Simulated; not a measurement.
TiOF:
```xyz
6
Lattice="3.2529 -3.5971 0.0000 3.2529 3.5971 0.0000 0.0000 0.0000 2.8584" Properties=species:S:1:pos:R:3 pbc="T T T"
Ti     0.0000     0.0000     0.0000
Ti     3.2529     0.0000     1.4292
F      3.2529     1.5320     0.0000
O      5.1650     0.0000     1.4292
F      3.2529    -1.5320     0.0000
O      1.3408     0.0000     1.4292
```
The run is spin-polarised; directions of the spins, atom by atom: ↑ ↑ 0 0 0 0.

Relaxed with PBEsol. Special points in fractions of this cell's reciprocal vectors: Γ (0.000, 0.000, 0.000); Y (-0.500, 0.500, 0.000); C0 (-0.454, 0.546, 0.000); Σ0 (0.454, 0.454, 0.000); Z (0.000, 0.000, 0.500); A0 (0.454, 0.454, 0.500); E0 (-0.454, 0.546, 0.500); T (-0.500, 0.500, 0.500); S (0.000, 0.500, 0.000); R (0.000, 0.500, 0.500).

Task: List the band energies nearest the Fermi level at these points for plane-wave PAW PBEsol.

Result: In eV from the Fermi level; about four levels below and three above (degenerate sets whole), none deeper than 8.9 eV; points with the same levels are listed once.

| k | below | above |
|---|---|---|
| Γ ↑ | -3.74 -1.40 -0.64 -0.09 | 0.32 0.61 1.01 |
| Y ↑ | -4.26 -3.77 -1.42 -0.67 | 0.36 0.48 0.62 |
| C0 ↑ | -4.38 -3.81 -1.41 -0.62 | 0.36 0.51 0.67 |
| Z ↑ | -5.70 -5.57 -5.07 -5.01 | 0.01 0.45 0.66 |
| A0 ↑ | -5.09 -4.87 -4.32 -0.15 | 0.19 0.23 0.87 |
| T ↑ | -5.09 -4.81 -4.38 -0.15 | 0.27 0.41 0.66 |
| S ↑ | -4.72 -4.17 -1.14 -0.11 | 0.49 0.78 1.09 |
| R ↑ | -5.12 -4.08 -0.62 -0.43 | 0.23 1.17 1.50 |
| Γ ↓ | -4.12 -3.75 -1.04 -0.01 | 0.63 1.03 1.04 |
| Y ↓ | -4.24 -3.78 -1.04 -0.06 | 1.04 1.09 1.15 |
| C0 ↓ | -4.34 -3.81 -1.04 -0.01 | 1.09 1.09 1.17 |
| Z ↓ | -5.64 -5.49 -4.97 -4.97 | 0.79 0.82 1.23 |
| A0 ↓ | -5.42 -5.06 -4.80 -4.30 | 0.60 0.67 0.79 |
| T ↓ | -5.47 -5.06 -4.75 -4.35 | 0.63 0.67 1.02 |
| S ↓ | -4.76 -4.71 -4.14 -0.79 | 0.55 1.27 1.33 |
| R ↓ | -5.28 -5.27 -5.06 -4.11 | 0.03 0.11 0.86 |

Space group Cmmm. The start of the workflow was typed in or built on a structure type; neither database checked (COD, Materials Project) lists it. Its standing as an ambient phase is unchecked. The cell was relaxed with PBEsol under the symmetry of its start; its stability against distortions is not shown here. Spin order of the final state: ferromagnetic, chosen from 2 collinear starts compared on coarse meshes (ties went to the first, and starts can fall back to one state), not a proven ground state. No Hubbard U is applied. The compound may be a true metal, but semilocal functionals without U, or a wrong spin order, can also close a gap.

Potentials: the earlier of the program's two PAW sets. The files were generated under PBE; for other functionals the program regenerates the frozen cores, and for LDA and PBEsol the local potential too.
